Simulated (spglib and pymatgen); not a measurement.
Simulated powder pattern, Fe Kα, λ = 1.93735 Å (kinematic, ideal powder, no thermal factors, no anomalous dispersion; the 14 strongest lines at most, above 1 %, up to 2θ = 90°):

| 2θ (°) | I/Imax (%) |
|---|---|
| 34.39 | 100 |
| 39.92 | 19 |
| 57.73 | 57 |
| 68.95 | 42 |
| 72.49 | 4.7 |
| 86.11 | 9.9 |

### Question
Pick the candidate that matches the pattern.
A. NbAs, I4₁md (No. 109), a = b = 3.4665 Å, c = 11.8101 Å, α = β = γ = 90.00°
B. CdAs2, I4₁22 (No. 98), a = b = 8.0381 Å, c = 4.7256 Å, α = β = γ = 90.00°
C. AlRu, Pm-3m (No. 221), a = b = c = 2.9825 Å, α = β = γ = 90.00°
D. AlAs, F-43m (No. 216), a = b = c = 5.6758 Å, α = β = γ = 90.00°

### Answer
D, AlAs, F-43m (No. 216), a = b = c = 5.6758 Å, α = β = γ = 90.00°

Other candidates: CdAs2, DFT-relaxed, Materials Project mp-471; NbAs, DFT-relaxed, Materials Project mp-2059; AlRu, DFT-relaxed, Materials Project mp-542569.

Coordinates from mp-2172 of the Materials Project (computed, not measured). Worked out with spglib and pymatgen to 0.01 Å.
